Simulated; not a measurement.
The relaxed structure here is a generated cell of WS2: the first start was made by a random draw of sites in a space group, and the end was not matched to a known phase here, so it may be hypothetical. Known forms of WS2 include space group No. 194.

The end point of a relaxation of WS$_{2}$. Computed with PBE (plane waves to 420 eV, PAW, scalar-relativistic).

```xyz
3
Lattice="-1.6183 2.2434 3.2261 1.6183 -2.2434 3.2261 1.6183 2.2434 -3.2261" Properties=species:S:1:pos:R:3 pbc="T T T"
S      1.6183     0.0000     1.8880
S      0.0000     2.2434     1.3381
W      0.0000     0.0000     0.0000
```

Q: Determine the symmetry and give the standard cell with its independent sites.

A: Space group Immm (No. 71); a = 3.237 Å, b = 4.487 Å, c = 6.452 Å, α = 90.00°, β = 90.00°, γ = 90.00°

| atom | site | symmetry | x | y | z |
|---|---|---|---|---|---|
| S | 4j | mm2 | 0.0000 | 0.5000 | 0.2074 |
| W | 2a | mmm | 0.0000 | 0.0000 | 0.0000 |

Q: Give the shortest distances between elements (the closest pairs, up to four, under 3.6 Å).

A: S–W 2.49 Å; S–S 2.68 Å; W–W 3.24 Å.

- Volume per atom = 15.62 Å³
- Band gap = zero (metallic)
- Density of states at the Fermi level = about 0.28 states/eV/atom (0.05 eV Fermi–Dirac broadening, 18×18×18 k-mesh)

The final calculation was run without spin polarisation, so it does not test for magnetism.

The run could not lose the symmetry of its start: the end is stationary, and may be a saddle point rather than a minimum.
